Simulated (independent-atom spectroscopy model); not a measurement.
Simulated: specular X-ray reflectivity by Parratt recursion with Névot-Croce roughness and Henke factors; no beam divergence or background; θ is the grazing angle of incidence, not 2θ. Photon energy 8047.8 eV (λ = 1.5406 Å).

Question: A film of WS₂ lies on SiO₂ (density 2.2 g/cm³, roughness 0.39 nm). What thickness, density and surface roughness give this curve?

(θ (°), log₁₀ R): (0.100, -0.02), (0.150, -0.03), (0.200, -0.04), (0.250, -0.06), (0.300, -0.10), (0.350, -0.21), (0.400, -0.88), (0.450, -1.23), (0.500, -1.18), (0.550, -1.89), (0.600, -2.19), (0.650, -1.78), (0.700, -1.99), (0.750, -2.79), (0.800, -2.67), (0.850, -2.31), (0.900, -2.47), (0.950, -3.15), (1.000, -3.23), (1.050, -2.77), (1.100, -2.81), (1.150, -3.31), (1.200, -3.77), (1.250, -3.20), (1.300, -3.10), (1.350, -3.42), (1.400, -4.09), (1.450, -3.67), (1.500, -3.40), (1.550, -3.54), (1.600, -4.09), (1.650, -4.15), (1.700, -3.73), (1.750, -3.71), (1.800, -4.06), (1.850, -4.50), (1.900, -4.11), (1.950, -3.93), (2.000, -4.10), (2.050, -4.56)

Answer: The curve was made with thickness 19.5 nm, density 7.39 g/cm³ and roughness 0.13 nm. In a fit the fringe spacing fixes the thickness, the fringe contrast, and the critical angle where the film's is the higher one, the density, and the decay at high angle the roughness. Three successive clear minima on this grid, from 1.4° to 1.85°, give λ/(2Δsin θ) ≈ 20 nm without a refraction correction.
